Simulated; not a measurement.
# Si₃P₄, first-principles data

Si₃P₄ in space group I-43d (No. 220; Si on 12a, P on 16c), a = 8.086 Å, b = 8.086 Å, c = 8.086 Å, α = 90.00°, β = 90.00°, γ = 90.00°; the cell used has 14 atoms.

Space group I-43d (No. 220); conventional cell a = b = c = 8.0863 Å, α = β = γ = 90.00°.

Method: r²SCAN in a plane-wave PAW code. Structure relaxed to zero pressure with the same functional. Other levels are named where they apply.

**Cell and energy**

```json
{
  "volume_per_atom": "18.88 Å³",
  "density": "2.61 g/cm³",
  "Formation energy from the elements (no fitted shifts)": "0.022 eV/atom"
}
```

**Electronic structure**

```json
{
 "electronic_character": "borderline between metal and narrow-gap semiconductor (0.03 eV between filled and empty states on the 7×7×7 k-mesh)",
 "Density of states at the Fermi level": "0.05 states/eV per atom (mean over ±0.08 eV)"
}
```

**Mechanics**

```json
{
  "Bulk modulus (Birch–Murnaghan fit)": "78.9 GPa",
  "Pressure derivative B′": "1.5",
  "Elastic constants (relaxed ions, GPa)": "C11 = 102, C12 = 66.1, C44 = 69.1",
  "mechanical_stability": "stable (all eigenvalues of C positive)",
  "hill_bulk_and_shear_moduli": "78.1 and 40.6 GPa",
  "Young's modulus": "104 GPa",
  "Poisson's ratio": "0.28",
  "debye_temperature_from_the_elastic_constants": "491 K"
}
```

A made-up cell: these elements were put on the sites of a structure type; neither database checked (COD, Materials Project) lists it. Its positive formation energy means that at this level, without thermal effects, it is unstable against separation into the elements. The cell was relaxed with r²SCAN under the symmetry of its start; whether a distortion lowers the energy is not shown. The density of states at the Fermi level is averaged over a window wider than that 0.03 eV, so it does not prove a metal. With the gap closed or nearly so, shear constants can depend on the k-mesh and smearing (10×10×10 and Fermi–Dirac, 0.1 eV here). The references for the formation energy are diamond-structure Si and black phosphorus at the same level.

Potentials: the later of the program's two PAW sets.
